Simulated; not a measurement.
A starting guess for V$_{2}$SiB$_{2}$:

```xyz
5
Lattice="2.9454 0.0000 0.0000 -1.4727 2.5508 0.0000 0.0000 0.0000 7.5908" Properties=species:S:1:pos:R:3 pbc="T T T"
V      0.0000     1.7005     5.3090
V      0.0000     1.7005     2.2818
Si     0.0000     0.0000     0.0000
B      0.0000     0.0000     3.7954
B      1.4727     0.8503     3.7954
```

Spin-polarised; directions of the starting spins, atom by atom: ↑ ↑ 0 0 0.

**Question.** What pressure and largest force component does DFT-PBE with PAW potentials find here?

**Answer.** -12.9 GPa and 0.84 eV/Å.

**Question.** Cell and atoms are relaxed under the start's symmetry. What changes?

**Answer.** The volume shrinks by 10.6 % and the energy changes by -186 meV/atom; space group P-6m2. Structure at the end of this first relaxation, on a coarse k-mesh:
```xyz
5
Lattice="2.9879 0.0000 0.0000 -1.4939 2.5876 0.0000 0.0000 0.0000 6.5956" Properties=species:S:1:pos:R:3 pbc="T T T"
V      0.0000     1.7250     4.7590
V      0.0000     1.7250     1.8366
Si     0.0000     0.0000     0.0000
B      0.0000     0.0000     3.2978
B      1.4939     0.8625     3.2978
```

The start of the workflow was typed in or built on a structure type; neither database checked (COD, Materials Project) lists it. Its standing as an ambient phase is unchecked. The PBE relaxation kept the symmetry of its start; its stability against distortions is not shown here. The workflow began spin-polarised and lost its moments.

Potentials: the earlier of the program's two PAW sets.
